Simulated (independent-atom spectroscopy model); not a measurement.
Calculated thin-foil intensities (RBEB ionisation, xraylib yields and rates) for an ideal detector. Only a fixed set of main lines is modelled (Kα, Kβ; from Sc Lℓ, Lη, Lα, Lβ1-4,6,15, Lγ1-3; from Gd Mα and Mβ, which are rough), and Siegbahn partners within 80 eV are merged at their weighted mean. Lines under 0.5 % are left out. Conditions: 200 keV beam, spectrum up to 20 keV.

Problem. Which composition gives this spectrum?

```tsv
energy (keV)	relative intensity
0.183	47.3
0.615	6.2
0.628	1.7
0.705	58.7
0.718	16.8
0.792	3.3
4.993	4.1
5.589	1.1
5.633	100.0
6.196	6.6
6.206	44.3
6.317	9.7
6.370	0.94
6.400	80.0
6.587	16.7
7.058	10.7
7.183	7.6
7.482	3.9
```

In this model the signal per atom, relative to the largest, is 0.296 for the peak at 0.183, 1.00 for the peak at 6.400, 0.938 for the peak at 5.633.

A. SmFeB₄
B. Sm₂Fe₂B₇
C. Sm₄Fe₃B₆
D. Sm₂Fe₃B₂

Solution. C. Assignments: 0.183 B Kα1,2, 0.615 Fe Lℓ, 0.628 Fe Lη, 0.705 Fe Lα1,2, 0.718 Fe Lβ1, 0.792 Fe Lβ3,4, 4.993 Sm Lℓ, 5.589 Sm Lη, 5.633 Sm Lα1,2, 6.196 Sm Lβ4, 6.206 Sm Lβ1, 6.317 Sm Lβ3, 6.370 Sm Lβ6, 6.400 Fe Kα1,2, 6.587 Sm Lβ2,15, 7.058 Fe Kβ1,3, 7.183 Sm Lγ1, 7.482 Sm Lγ2,3. Intensity over signal per atom gives B 47.3/0.296 ≈ 160, Fe 80.0/1.00 ≈ 80, Sm 100.0/0.938 ≈ 110, in the ratio 6 : 3 : 4.
